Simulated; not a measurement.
RaAg3 (AuCu3-type structure)

Method: PBEsol, scalar-relativistic; no spin polarisation; PAW, 600 eV, Γ-centred 8×8×8 mesh, 0.05 eV Gaussian smearing. The datasets are the program's generated set soft_2.

```
Ra Ag
1.0
     4.69338    0.00000    0.00000
     0.00000    4.69338    0.00000
     0.00000    0.00000    4.69338
Ra Ag
1 3
Direct
  0.00000 0.00000 0.00000
  0.00000 0.50000 0.50000
  0.50000 0.50000 0.00000
  0.50000 0.00000 0.50000
```

This is a trial structure made by placing the elements on a prototype's sites, so it needn't be the stable form.

Path: Γ–X–M–Γ–R–X | R–M, with Γ = (0.000, 0.000, 0.000), X = (0.000, 0.500, 0.000), M = (0.500, 0.500, 0.000), R = (0.500, 0.500, 0.500) in reciprocal vectors of the calculation's cell.

Levels between -6 and 6 eV from the Fermi level at the path's named points:
| point | below E_F (eV) | above E_F (eV) |
| --- | --- | --- |
| Γ | -5.60 -5.28 -5.28 -5.12 -5.12 -5.12 -5.01 -4.38 -4.38 -4.38 -3.83 -3.83 -3.77 -3.47 -3.47 -3.47 | 0.99 0.99 2.24 2.24 2.24 5.33 5.33 5.33 5.78 5.78 5.78 |
| X | -4.88 -4.76 -4.75 -4.67 -4.63 -4.43 -4.37 -4.37 -4.34 -4.34 -4.15 -4.12 -4.12 -3.81 -3.47 -3.17 -2.51 | 1.34 1.34 1.40 2.57 4.97 5.05 5.05 5.62 |
| M | -4.76 -4.76 -4.62 -4.58 -4.35 -4.35 -4.34 -4.28 -4.24 -4.23 -4.20 -4.20 -3.95 -3.92 -3.92 -3.12 -1.02 -0.25 -0.25 | 2.33 2.33 5.10 5.46 5.56 5.56 5.63 |
| R | -5.12 -5.12 -5.12 -5.05 -4.62 -4.62 -4.62 -4.28 -4.28 -4.19 -4.19 -4.19 -3.63 -3.63 -3.63 -0.52 -0.52 -0.52 -0.35 | 2.12 2.12 2.12 |

Problem. By these bands, is it a metal or an insulator, and if it has a gap, where are the band edges on this path?

Solution. A metal: bands cross the Fermi level.

The calculation's cell holds 77 valence electrons, an odd number. Without magnetic order each band takes two, so one stays part-filled and the crystal must be a metal.

Scalar-relativistic only: spin–orbit splittings of the heavy atoms' levels are missing.

Run time: the PBEsol single point behind this (4 atoms in its input) took 51 s of wall time on 4 threads (processor not recorded). The program was a development build.
